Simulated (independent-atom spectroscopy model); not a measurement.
Model calculation of the angle-resolved photoelectron peak ratio of a uniform film on a substrate, with effective attenuation lengths from TPP-2M inelastic mean free paths (nominal band gaps) corrected for elastic scattering by the single-scattering albedo, Dirac-Hartree-Slater cross sections, magic-angle geometry in the dipole approximation. Angles are from the surface normal. Film TaN (12.94 g/cm³) on Al₂O₃ (3.95 g/cm³), photon energy 9251.7 eV, peaks Ta 3p3/2 (film) and Al 1s (substrate).

Attenuation lengths: 6.46 nm for the film peak in the film, 6.98 nm for the substrate peak in the film and 12.7 nm in the substrate.

Q: The model is R = R∞·[1 − exp(−d/(L_f cos θ))]/exp(−d/(L_s cos θ)), with L_f and L_s the lengths of the film and substrate peaks in the film, and R∞ = 2.710 the ratio of the two bulk signals. How thick is the film?

```
emission angle (°)  film/substrate ratio
                 0                  1.36
                10                  1.39
                20                  1.47
                30                  1.62
                40                  1.89
                45                  2.09
                50                  2.36
                55                  2.75
```

A: d = 2.7 nm. At normal emission 1 − exp(−d/L_f) = 0.342 and exp(−d/L_s) = 0.679, which gives R ≈ 1.36.
